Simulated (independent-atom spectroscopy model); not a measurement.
# Ba₃Zr₂O₇: X-ray fluorescence

Material: Ba₃Zr₂O₇, density 6.029 g/cm³ (from a DFT-relaxed cell). Calculated with the Sherman equation for a thick sample under monochromatic light: primary fluorescence only, ideal detector. Only a fixed set of main lines is modelled (Kα, Kβ; from Sc Lℓ, Lη, Lα, Lβ1-4,6,15, Lγ1-3; from Gd Mα and Mβ, which are rough), and Siegbahn partners within 80 eV are merged at their weighted mean. Lines under 1 keV or 0.3 % are left out.

Conditions: 8.048 keV photons, incidence 45°, take-off 45° from the surface.

| energy (keV) | assignment | relative intensity | depth (μm) |
| --- | --- | --- | --- |
| 2.042 | Zr Lα1,2 | 2.4 | 0.65 |
| 2.124 | Zr Lβ1 | 1.2 | 0.70 |
| 2.196 | Zr Lβ3,4 | 0.32 | 0.75 |
| 3.954 | Ba Lℓ | 3.1 | 1.6 |
| 4.331 | Ba Lη | 1.4 | 1.9 |
| 4.465 | Ba Lα1,2 | 100.0 | 2.0 |
| 4.827 | Ba Lβ1 | 61.5 | 2.2 |
| 4.897 | Ba Lβ3,4 | 20.6 | 2.3 |
| 4.994 | Ba Lβ6 | 1.0 | 2.3 |
| 5.157 | Ba Lβ2,15 | 19.5 | 2.5 |
| 5.531 | Ba Lγ1 | 8.1 | 1.8 |
| 5.804 | Ba Lγ2,3 | 3.5 | 1.7 |

The depth is the 1/e sampling depth of each line in this geometry.

Q: How do the shares of the listed intensity compare with the atomic fractions?

A: Ba: 98.3 % of the intensity, 25.0 % of the atoms; Zr: 1.7 % of the intensity, 16.7 % of the atoms. Excitation, fluorescence yield and absorption in the matrix differ from line to line. No peak is listed for O (not excited, outside the range or under the cut).
